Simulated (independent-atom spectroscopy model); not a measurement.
Simulated ion backscattering from a thin film (Rutherford cross sections with L'Ecuyer screening, mean atomic weights, no energy loss or resonances); ideal resolution, and atoms about as light as the ion give no peak. Conditions: 2 MeV ⁴He ions, scattering angle 170°.

Question: Every element of the compound shows at least one peak. Which elements are present, and in what ratio?

| energy (keV) | relative intensity |
| --- | --- |
| 427 | 0.41 |
| 1639 | 80.5 |
| 1672 | 100.0 |

In this model the signal per atom, relative to the largest, is 0.0124 for the peak at 427, 0.805 for the peak at 1639, 1.00 for the peak at 1672.

Answer: Y₃BBr₃. Assignments: 427 B, 1639 Br, 1672 Y. Intensity over signal per atom gives B 0.41/0.0124 ≈ 33, Br 80.5/0.805 ≈ 100, Y 100.0/1.00 ≈ 100, in the ratio 1 : 3 : 3.
